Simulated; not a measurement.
TiSiB:
Space group Cmcm (No. 63); a = 3.275 Å, b = 13.152 Å, c = 3.051 Å, α = 90.00°, β = 90.00°, γ = 90.00°

```csv
atom,site,symmetry,x,y,z
Si,4c,m2m,0.0000,0.7014,0.2500
B,4c,m2m,0.0000,0.5319,0.2500
Ti,4c,m2m,0.0000,0.0934,0.7500
```
(The calculation used a cell of 6 atoms; values per cell refer to that cell.)

Relaxed with PBEsol.

Which orbitals make up the states near the Fermi level in DFT-PBEsol with PAW potentials?

Within 0.5 eV of the Fermi level: Ti 3d 66 %, Si 3p 20 %, B 2p 7 %. Projections are on Löwdin-orthogonalised atomic valence shells; empty p or d shells of many metals are not among them.

Tabulate the density of states.

States/eV per cell of 6 atoms, in 0.25 eV bins, energy from the Fermi level.

| E (eV) | total | Ti 3d | Si 3p | B 2p |
|---|---|---|---|---|
| -7.85 | 1.37 | 0.17 | 0.28 | 0.32 |
| -7.60 | 1.31 | 0.18 | 0.27 | 0.31 |
| -7.35 | 1.16 | 0.17 | 0.25 | 0.28 |
| -7.10 | 1.06 | 0.16 | 0.22 | 0.27 |
| -6.85 | 0.96 | 0.15 | 0.19 | 0.27 |
| -6.60 | 0.84 | 0.13 | 0.16 | 0.26 |
| -6.35 | 1.16 | 0.15 | 0.22 | 0.40 |
| -6.10 | 1.52 | 0.18 | 0.36 | 0.56 |
| -5.85 | 1.40 | 0.18 | 0.41 | 0.48 |
| -5.60 | 1.09 | 0.14 | 0.41 | 0.32 |
| -5.35 | 1.78 | 0.23 | 0.81 | 0.47 |
| -5.10 | 2.05 | 0.29 | 0.83 | 0.63 |
| -4.85 | 2.70 | 0.38 | 0.87 | 1.08 |
| -4.60 | 2.10 | 0.36 | 0.65 | 0.84 |
| -4.35 | 2.01 | 0.35 | 0.63 | 0.80 |
| -4.10 | 2.32 | 0.42 | 0.71 | 0.95 |
| -3.85 | 2.42 | 0.46 | 0.77 | 0.98 |
| -3.60 | 2.61 | 0.53 | 0.77 | 1.08 |
| -3.35 | 2.42 | 0.54 | 0.63 | 1.05 |
| -3.10 | 1.98 | 0.45 | 0.49 | 0.86 |
| -2.85 | 2.09 | 0.56 | 0.43 | 0.90 |
| -2.60 | 2.51 | 0.74 | 0.56 | 0.93 |
| -2.35 | 3.05 | 1.11 | 0.68 | 0.93 |
| -2.10 | 3.00 | 1.26 | 0.68 | 0.73 |
| -1.85 | 2.72 | 1.25 | 0.70 | 0.48 |
| -1.60 | 3.41 | 1.72 | 0.90 | 0.43 |
| -1.35 | 4.09 | 2.12 | 1.20 | 0.38 |
| -1.10 | 4.48 | 2.62 | 1.01 | 0.40 |
| -0.85 | 3.16 | 1.83 | 0.68 | 0.32 |
| -0.60 | 2.45 | 1.48 | 0.51 | 0.22 |
| -0.35 | 2.15 | 1.36 | 0.41 | 0.18 |
| -0.10 | 2.38 | 1.52 | 0.50 | 0.19 |
| 0.15 | 2.13 | 1.43 | 0.43 | 0.14 |
| 0.40 | 1.69 | 1.20 | 0.29 | 0.10 |
| 0.65 | 1.37 | 1.01 | 0.16 | 0.10 |
| 0.90 | 1.67 | 1.25 | 0.16 | 0.13 |
| 1.15 | 1.08 | 0.79 | 0.12 | 0.09 |
| 1.40 | 1.30 | 0.96 | 0.14 | 0.10 |
| 1.65 | 2.25 | 1.61 | 0.23 | 0.18 |
| 1.90 | 3.58 | 2.53 | 0.38 | 0.27 |
| 2.15 | 4.00 | 2.89 | 0.38 | 0.29 |
| 2.40 | 3.94 | 2.89 | 0.34 | 0.26 |
| 2.65 | 5.13 | 3.66 | 0.44 | 0.39 |
| 2.90 | 4.47 | 3.14 | 0.39 | 0.30 |
| 3.15 | 5.13 | 3.61 | 0.40 | 0.38 |
| 3.40 | 5.68 | 3.86 | 0.59 | 0.55 |
| 3.65 | 6.67 | 4.31 | 0.72 | 0.67 |
| 3.90 | 4.69 | 2.71 | 0.54 | 0.50 |
| 4.15 | 3.32 | 1.72 | 0.48 | 0.36 |
| 4.40 | 3.48 | 1.68 | 0.54 | 0.37 |
| 4.65 | 2.97 | 1.27 | 0.54 | 0.31 |

The start of the workflow was typed in or built on a structure type; neither database checked (COD, Materials Project) lists it. Its standing as an ambient phase is unchecked. The PBEsol relaxation kept the symmetry of its start; its stability against distortions is not shown here. No spin polarisation was allowed.

Potentials: the earlier of the program's two PAW sets. The files were generated under PBE; for other functionals the program regenerates the frozen cores, and for LDA and PBEsol the local potential too.
